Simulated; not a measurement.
P:
```
P
1.0
    3.28511     0.00000     0.00000
    0.00000     4.58566     0.00000
    0.00000     0.00000    30.00000
P
4
Direct
  0.00000   0.91016   0.53482
  0.50000   0.58984   0.53482
  0.00000   0.08984   0.46518
  0.50000   0.41016   0.46518
```
Free-standing layer in the xy plane with vacuum along z and no interaction between images.

Relaxed with r²SCAN+D4. Independent particles, no excitons; A = (ω/c) L ε₂ for a thin sheet at normal incidence, 0.1 eV broadening.

Task: Tabulate the absorbance from plane-wave PAW r²SCAN+D4.

Result: 

```csv
E (eV),A xx (%),A yy (%)
0.2,0.0,0.0
0.4,0.0,0.0
0.6,0.0,0.0
0.8,0.0,0.0
1.0,0.0,2.3
1.2,0.0,6.1
1.4,0.0,4.5
1.6,0.1,3.5
1.8,0.1,2.9
2.0,0.2,2.5
2.2,0.3,2.2
2.4,0.4,2.0
2.6,0.5,1.9
2.8,3.9,3.4
3.0,6.0,5.7
3.2,9.0,6.4
3.4,11.4,4.6
3.6,14.5,6.5
3.8,21.0,11.2
4.0,24.7,12.8
4.2,21.7,12.0
4.4,24.3,18.5
4.6,24.4,23.1
4.8,33.1,23.4
5.0,35.9,28.0
5.2,28.3,23.9
5.4,33.2,22.9
5.6,33.5,28.7
5.8,23.8,18.9
6.0,18.4,16.3
6.2,16.3,16.5
6.4,14.9,13.4
6.6,14.5,12.4
6.8,14.2,16.6
7.0,12.2,13.6
7.2,11.7,13.9
7.4,10.2,14.5
7.6,10.4,15.0
7.8,9.3,16.2
8.0,9.0,15.4
```

Space group Pmna (puckered). A layer that has been made, often on a substrate. The r²SCAN+D4 relaxation kept the symmetry of its start; its stability against distortions is not shown here.

Potentials: the earlier of the program's two PAW sets. The files were generated under PBE; for other functionals the program regenerates the frozen cores, and for LDA and PBEsol the local potential too.
